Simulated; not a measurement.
VO2 (rutile, P4_2/mnm) under volume change, DFT-PBE with PAW potentials, shape and atoms relaxed at each volume.

```
V (Å³/atom)  E − E(relaxed) (meV/atom)  P (GPa)
-----------  -------------------------  -------
9.045                             68.3    26.80
9.343                              [?]      [?]
9.642                              6.6     7.41
9.940                              0.0    -0.02
10.238                             5.9    -6.16
10.536                            22.1   -11.08
10.834                             [?]      [?]
```

Question: Fill in the missing entries.

Answer: 
- 10.834, E − E(relaxed) (meV/atom): 46.4
- 10.834, P (GPa): -14.76
- 9.343, E − E(relaxed) (meV/atom): 28.5
- 9.343, P (GPa): 16.30

Question: What does a third-order Birch–Murnaghan fit give for V₀, B₀ and B′?

Answer: V₀ = 9.94 Å³/atom, B₀ = 220 GPa, B′ = 5.5.

This is a known high-temperature phase of the composition, computed here at zero pressure and temperature. The PBE relaxation kept the symmetry of its start; whether a distortion lowers the energy is not shown. The final state is ferromagnetic, chosen from 5 collinear starts compared on coarse meshes (ties went to the first, and starts can fall back to one state), not a proven ground state. No Hubbard U is applied.

Potentials: the later of the program's two PAW sets.
